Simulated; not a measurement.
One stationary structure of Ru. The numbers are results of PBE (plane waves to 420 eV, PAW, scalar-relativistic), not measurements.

```xyz
2
Lattice="2.7220 0.0000 0.0000 -1.3610 2.3573 0.0000 0.0000 0.0000 4.2907" Properties=species:S:1:pos:R:3 pbc="T T T"
Ru     0.0000     1.5716     1.0727
Ru     1.3610     0.7858     3.2181
```

Q: Determine the symmetry and give the standard cell with its independent sites.

A: Space group P6₃/mmc (No. 194); a = b = 2.7220 Å, c = 4.2907 Å, α = β = 90.00°, γ = 120.00°

```
atom  site  symmetry       x       y       z
----  ----  --------  ------  ------  ------
Ru      2c      -6m2  0.3333  0.6667  0.2500
```

This is the hcp (Mg type).

Q: Give the shortest distances between elements (the closest pairs, up to four, under 3.6 Å).

A: Ru–Ru 2.66 Å.

```yaml
volume_per_atom: 13.77 Å³
density: 12.19 g/cm³
band_gap: no gap (metallic)
Density of states at the Fermi level: about 0.84 states/eV/atom (0.05 eV Fermi–Dirac broadening, 20×20×11 k-mesh)
```

No spin polarisation in the result.

The run could not lose the symmetry of its start.
